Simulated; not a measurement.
Bi2S3: Electric field gradients

The cell is an entry of the Crystallography Open Database (COD), its atoms then relaxed with PBE in this cell.

```yaml
crystal:
  lattice:
    - [11.34500, 0.00000, 0.00000]
    - [0.00000, 3.99400, 0.00000]
    - [0.00000, 0.00000, 11.19300]
  atoms:
    - { symbol: Bi, position: [0.48665, 0.25000, 0.32507] }
    - { symbol: Bi, position: [0.01335, 0.75000, 0.82507] }
    - { symbol: Bi, position: [0.98665, 0.25000, 0.17493] }
    - { symbol: Bi, position: [0.51335, 0.75000, 0.67493] }
    - { symbol: Bi, position: [0.33875, 0.75000, 0.03200] }
    - { symbol: Bi, position: [0.16125, 0.25000, 0.53200] }
    - { symbol: Bi, position: [0.83875, 0.75000, 0.46800] }
    - { symbol: Bi, position: [0.66125, 0.25000, 0.96800] }
    - { symbol: S, position: [0.28446, 0.25000, 0.19216] }
    - { symbol: S, position: [0.21554, 0.75000, 0.69216] }
    - { symbol: S, position: [0.78446, 0.25000, 0.30784] }
    - { symbol: S, position: [0.71554, 0.75000, 0.80784] }
    - { symbol: S, position: [0.54977, 0.75000, 0.12916] }
    - { symbol: S, position: [0.95023, 0.25000, 0.62916] }
    - { symbol: S, position: [0.04977, 0.75000, 0.37084] }
    - { symbol: S, position: [0.45023, 0.25000, 0.87084] }
    - { symbol: S, position: [0.37796, 0.75000, 0.44378] }
    - { symbol: S, position: [0.12204, 0.25000, 0.94378] }
    - { symbol: S, position: [0.87796, 0.75000, 0.05622] }
    - { symbol: S, position: [0.62204, 0.25000, 0.55622] }
```

Atom numbers follow the list; atoms alike are taken as one site, whose name carries the number of the first.

Method: Kohn–Sham DFT, r2SCAN, plane waves and PAW, scalar-relativistic, 500 eV cutoff, Γ-centred 3×7×3 k-points, Fermi–Dirac smearing 0.02 eV.

C_Q = eQV_zz/h, which is 24.18 MHz for Q = 1 b and V_zz = 10²¹ V/m²; η = (V_xx − V_yy)/V_zz. Directions are in the Cartesian axes of the cell vectors above, for the atom listed; none is given where the gradient is under 0.02 or η is above 0.95.

Problem. Give the quadrupolar parameters of the distinct sites.

Solution. 

```
site  first atom          first shell  V_zz (10²¹ V/m²)     η  direction of V_zz (x, y, z)
 Bi1           1   7 S at 2.70–3.38 Å              8.96  0.97                            –
 Bi5           5   7 S at 2.63–3.32 Å             -22.2  0.08               0.71 0.00 0.70
  S9           9  3 Bi at 2.73–2.75 Å             -2.83  0.21              0.90 0.00 -0.43
 S13          13  5 Bi at 2.63–3.05 Å              4.61  0.84               0.94 0.00 0.35
 S17          17  5 Bi at 2.70–3.32 Å             -8.99  0.18               0.78 0.00 0.62
```

At S9 V_zz stands upright on the plane through its three neighbours (within 2°).

Spin–orbit coupling is left out, which by the program's warning shifts gradients at and beside heavy atoms such as Bi by some per cent, and by up to a factor of two. Where η is near 1 the sign of V_zz means little.

The run took 2.6 min of wall time (4.9 min of CPU time) and 2.4 GiB at its peak, on 2 threads of Intel Xeon Processor @ 2.50GHz (Skylake/Cascade Lake) (x86_64; 62 cores open to the job, memory cap 5.0 GiB, no GPU), a shared host with a load of 0.8 a core.
